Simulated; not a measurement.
PmMg:
```xyz
2
Lattice="3.9167 0.0000 0.0000 0.0000 3.9167 0.0000 0.0000 0.0000 3.9167" Properties=species:S:1:pos:R:3 pbc="T T T"
Pm     1.9584     1.9584     1.9584
Mg     0.0000     0.0000     0.0000
```
The run started spin-polarised and ended ferromagnetic.

Relaxed with r²SCAN. Special points in fractions of this cell's reciprocal vectors: Γ (0.000, 0.000, 0.000); X (0.000, 0.500, 0.000); M (0.500, 0.500, 0.000); R (0.500, 0.500, 0.500).

Problem. List the band energies nearest the Fermi level at these points for r²SCAN (plane waves, PAW).

Solution. In eV from the Fermi level; about four levels below and three above (degenerate sets whole), none deeper than 8.9 eV; points with the same levels are listed once.

```json
[
 {"k": "Γ ↑", "below": "-2.47 -2.47 -2.47 -0.64 -0.64", "above": "0.15 0.15 0.15"},
 {"k": "X ↑", "below": "-2.53 -2.46 -2.40 -2.40", "above": "0.04 0.17 0.19"},
 {"k": "M ↑", "below": "-2.40 -0.54 -0.28 -0.20", "above": "0.28 0.55 0.58"},
 {"k": "R ↑", "below": "-2.47 -2.47 -2.47 -1.60 -1.60 -1.60", "above": "0.24 0.24 0.24"},
 {"k": "Γ ↓", "below": "-5.13", "above": "0.50 0.50 2.02 2.02 2.02"},
 {"k": "X ↓", "below": "-2.31 -2.22", "above": "1.50 1.83 2.05"},
 {"k": "M ↓", "below": "-2.58", "above": "0.55 0.57 0.65"},
 {"k": "R ↓", "below": "-1.10 -1.10 -1.10", "above": "1.09 2.15 2.15 2.15"}
]
```

Space group Pm-3m (CsCl type). The workflow started from a Materials Project entry (that database holds measured and hypothetical structures alike); the Crystallography Open Database copy checked does not list it. With Pm and Mg taken as one species the cell has the higher symmetry Im-3m, so it may be an ordered model of a mixed-site phase. Whether it is the stable phase at ambient conditions was not checked. The cell was relaxed with r²SCAN under the symmetry of its start; whether a distortion lowers the energy is not shown. The final state is ferromagnetic, chosen from 3 collinear starts compared on coarse meshes (ties went to the first, and starts can fall back to one state), not a proven ground state. Caveat: open 4f shells can settle in a state that is not the lowest. Other orbital occupations within this spin state were not tried. No Hubbard U is applied. Scalar-relativistic: spin–orbit coupling is off unless named, which matters more the heavier the elements.

Potentials: the later of the program's two PAW sets.
